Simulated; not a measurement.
Cr3GeN:
```
Cr3GeN
1.0
    3.77308     0.00000     0.00000
    0.00000     3.77308     0.00000
    0.00000     0.00000     3.77308
Ge N Cr
1 1 3
Direct
  0.00000   0.00000   0.00000
  0.50000   0.50000   0.50000
  0.00000   0.50000   0.50000
  0.50000   0.50000   0.00000
  0.50000   0.00000   0.50000
```

Relaxed with PBEsol. Special points in fractions of this cell's reciprocal vectors: Γ (0.000, 0.000, 0.000); X (0.000, 0.500, 0.000); M (0.500, 0.500, 0.000); R (0.500, 0.500, 0.500).

Question: List the band energies nearest the Fermi level at these points for the unnamed program at the PBEsol level (PAW).

Answer: In eV from the Fermi level; about four levels below and three above (degenerate sets whole), none deeper than 8.9 eV; points with the same levels are listed once.

| k | below | above |
|---|---|---|
| Γ | -3.19 -3.19 -0.11 -0.11 -0.11 | 0.34 0.34 0.34 |
| X | -0.86 -0.71 -0.15 -0.15 | 0.21 0.68 1.27 1.27 |
| M | -1.19 -1.19 -0.25 -0.13 | 0.38 0.40 0.50 |
| R | -1.54 -1.54 -1.54 -1.15 -1.15 -1.15 | 0.39 0.39 1.54 |

Space group Pm-3m (anti-perovskite). A made-up cell: these elements were put on the sites of a structure type; neither database checked (COD, Materials Project) lists it. COD files the formula under space group No. 113. Whether it is the stable phase at ambient conditions was not checked. The PBEsol relaxation kept the symmetry of its start. At this level the phase is dynamically unstable (imaginary phonons). The workflow began spin-polarised and lost its moments. Scalar-relativistic: spin–orbit coupling is off unless named, which matters more the heavier the elements.

Potentials: the earlier of the program's two PAW sets. The files were generated under PBE; for other functionals the program regenerates the frozen cores, and for LDA and PBEsol the local potential too.
